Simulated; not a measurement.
**KPPdC$_{3}$, a known structure type with other elements, at an estimated volume**

```xyz
12
Lattice="0.0000 3.7584 0.0000 6.2677 -1.8792 0.0000 1.7802 0.0000 -6.7935" Properties=species:S:1:pos:R:3 pbc="T T T"
P     3.5265    1.8792   -6.2622
P     4.5214    0.0000   -0.5313
Pd    0.4790    0.0000   -1.5010
Pd    7.5689    1.8792   -5.2925
K     5.4774    0.0000   -3.8336
K     2.5705    1.8792   -2.9599
C     5.6919    1.8792   -5.9110
C     2.3560    0.0000   -0.8825
C     7.6275    0.0000   -5.4619
C     0.4204    1.8792   -1.3315
C     3.2003    0.0000   -4.9178
C     4.8476    1.8792   -1.8757
```

Level: PBE, no spin polarisation; 420 eV; 6×6×3 Γ-centred mesh; fermi-dirac occupations (width 0.1 eV); the program, fixed geometry.

Formation energy: 1.81 eV an atom against the elements' usual phases (free molecules for gases, crystals otherwise, with no correction for O₂ or N₂), so at this geometry it isn't bound against them. Relaxing would lower it.
Stress: The pressure is 9.6 GPa (compression positive), so with the atoms held at these fractions the cell would first expand; the forces are large, so a full relaxation may end otherwise. The principal stresses 3.0, 12.4, 13.4 GPa differ, so its shape would change too.
Forces: The largest is on C7 (and as large on other atoms): 2.72 eV/Å, components (-1.34, 0.00, -2.37). It makes 138° with the line to a nearest neighbour, Pd4 at 1.98 Å, pointing away from it.
Electronic structure: It is a metal, with about 5.2 states/eV a cell as the mean within 0.25 eV of the Fermi level, mostly C p (80 %).

Origin: a known structure type with other elements, at an estimated volume, so it need not be a known compound. Caveats: the k mesh is coarse if the cell is a metal; atoms or cell far from equilibrium.

Time and hardware: the run behind this (12 atoms in its input) took 2 min of wall time on one thread (processor not recorded). The program was a development build.
